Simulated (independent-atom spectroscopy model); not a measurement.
**Simulated characterisation of NbAl₃**

Density 4.575 g/cm³ (from a DFT-relaxed cell); formula mass 174 g/mol; mass fractions Nb 53.5 %, Al 46.5 %.

**Microprobe k-ratios.** k-ratios are calculated against notional pure-element standards by Monte Carlo with 8000 tracks; absorption is included, secondary fluorescence is not, and H to Be give no line.

Beam 20 keV at normal incidence, take-off angle 52.5°.

```
 line  mass share (%)  k-ratio  k / mass fraction  escaping fraction  mean depth (nm)
Nb Lα            53.5    0.416               0.78               0.67              620
Al Kα            46.5    0.395               0.85               0.67              640
```

**Electron backscattering and penetration.** Simulated by single-scattering Monte Carlo in a thick homogeneous target (6000 tracks per energy, so values carry statistical noise): Dirac partial-wave elastic cross sections of free atoms and continuous slowing down by the Joy-Luo formula, without straggling or secondary electrons. Tracks are followed down to 3 % of the beam energy or 100 eV, whichever is larger.

Beam tilt 70° from the normal.

```
beam (keV)  backscatter coefficient  mean exit energy / beam energy  depth holding 99 % of tracks (nm)  median deposition depth (nm)  radius holding 90 % of exits (nm)
         2                     0.52                            0.74                                 43                           8.9                                 29
         3                     0.53                            0.75                                 78                            17                                 54
        15                     0.57                            0.81                               1100                           270                                680
```

Of two timed runs behind this (inputs of 4 atoms), the shorter needed 0.49 s of wall time and the longer 0.79 s, on one thread of Intel Xeon at 2.6 GHz (Ice Lake). The hosts were shared with other jobs.
